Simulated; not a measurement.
Calculated gradients around a point defect for HfO2 with phosphorus replacing Hf

Defect: phosphorus replacing Hf, cell charge +1, 24 atoms; a supercell of HfO2 (fluorite type, Fm-3m) built from a COD entry, with the ions relaxed around the defect (PBE, within the symmetry of the start).

```cif
data_Hf7PO16
_symmetry_space_group_name_H-M 'Fm-3m'
_symmetry_Int_Tables_number 225
_cell_length_a 10.2300
_cell_length_b 10.2300
_cell_length_c 10.2300
_cell_angle_alpha 90.000
_cell_angle_beta 90.000
_cell_angle_gamma 90.000
loop_
_atom_site_label
_atom_site_type_symbol
_atom_site_symmetry_multiplicity
_atom_site_Wyckoff_symbol
_atom_site_fract_x
_atom_site_fract_y
_atom_site_fract_z
P P 4 a 0.0000 0.0000 0.0000
Hf2 Hf 24 d 0.2500 0.2500 0.0000
Hf8 Hf 4 b 0.5000 0.5000 0.5000
O9 O 32 f 0.1180 0.1180 0.1180
O12 O 32 f 0.6275 0.3725 0.3725
```

One atom of each set is listed; the run and its k-mesh use a cell of 24 atoms with edges of 7.23, 7.23, 7.23 Å.

Computed with an electronic-structure code: DFT, PBE, plane waves and PAW, scalar-relativistic, 420 eV cutoff, Γ-centred 3×3×3 k-points, Fermi–Dirac smearing 0.01 eV, cell charge +1.

V_zz is the principal component of the electric field gradient with the largest magnitude, η = (V_xx − V_yy)/V_zz and C_Q = eQV_zz/h.

Moments used: Q(17O) = -25.58 mb; Q(177Hf) = 3365 mb. A dash for C_Q marks nuclei without such a moment.

**Question.** List the sites by distance from the defect with their parameters.

**Answer.** The run is not spin-polarised.

```tsv
site	atoms alike	distance (Å)	to the next image (Å)	V_zz (10²¹ V/m²)	η	C_Q (MHz)
P	1	0.00	7.23	0.00	–	–
O9	8	2.09	5.66	8.56	0.00	-5.30
Hf2	6	3.62	3.62	4.64	0.51	377
O12	8	4.23	4.23	2.00	0.00	-1.24
Hf8	1	5.12	5.12	0.00	–	0
```

In the pure host every site is cubic and has no gradient, so all of these come from the defect and its images.

The impurity has 8 O at 2.09 Å, 12 Hf at 3.62 Å.

The defect repeats with the cell of 24 atoms, so it feels its images. Hf2, O12 and Hf8 lie about as near to a second image as to the first, so V_zz and η there (zeros too) aren't those beside a lone defect. The relaxation keeps the site symmetry m-3m of the start, so the impurity can't leave its site; a start off the site could end lower. The symmetry of the start holds P at 2.09 Å from its nearest O, well beyond a usual P–O bond. This is probably a saddle point: let free, the atom would likely move off the site and bind to fewer neighbours, so the values at and beside it aren't those of the real defect. This high-symmetry form of HfO2 is unstable when cold, to shifts of the oxygen columns, towards the tetragonal form. The symmetry of the cell holds that distortion back, wholly or in part, and it would change the field gradients, the more the larger the distortion. A uniform background compensates the cell's charge. Without spin–orbit coupling the gradients at and beside Hf can be off by some per cent, at some sites by far more. The cell keeps the host's lattice, and with the defect in it the PBE pressure is -8 GPa (in a charged cell this depends on the convention for the mean potential).

Run time: the run behind this (24 atoms in its input) took 47 s of wall time on one thread of Arm Neoverse V2, with a peak memory of 0.71 GiB. The command was `dft run input.yaml --threads 1 --pin off --max-ram 3072MiB --backend cpu --events-out ev --progress --plain --runs-dir out`. The machine was shared, so the time is rough. The program was a development build.
